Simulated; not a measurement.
With the unnamed program at the PBE level (PAW), BN in the NiAs type structure (P6_3/mmc) relaxes to a = 2.500 Å, c = 4.022 Å. B has 6 nearest neighbours from 1.76 Å (octahedral). Against the elements it lies at 0.60 eV/atom, with no fitted shifts.

The Kohn–Sham gap is 1.48 eV (indirect). The valence maximum lies on the Γ–M line, 36 % of the way from Γ and the conduction minimum at K (2 equivalent valleys). HSE06 on the same cell gives 2.49 eV. Electrons at the band edge weigh 0.40, 0.64, 0.64 mₑ (principal values). The hole mass is 0.22, 0.72, 1.4 mₑ (principal values).

The bulk modulus is 369 GPa. The relaxed-ion elastic constants in GPa are C11 = 646, C12 = 392, C13 = 35.5, C33 = 1120, C44 = -58.1. Perturbation theory gives ε∞ = 8.17 (xx = yy), 9.33 (zz). Born charges are B +3.59, N -3.59 e. The phonon dispersion is unstable, down to 754i cm⁻¹. Without the LO–TO term the highest mode at Γ lies at 32.91 THz. Bader charges are B +1.98, N -1.98 e.

A made-up cell: these elements were put on the sites of a structure type. Its sites differ from those of the usual phase in this space group: another stacking or structure type. The cell was relaxed with PBE under the symmetry of its start. Its formation energy is positive at this level, so the cell may be metastable or incomplete. The references are the lowest solids computed at this level, not always the standard phases (solids in place of the gases).

Potentials: the later of the program's two PAW sets.
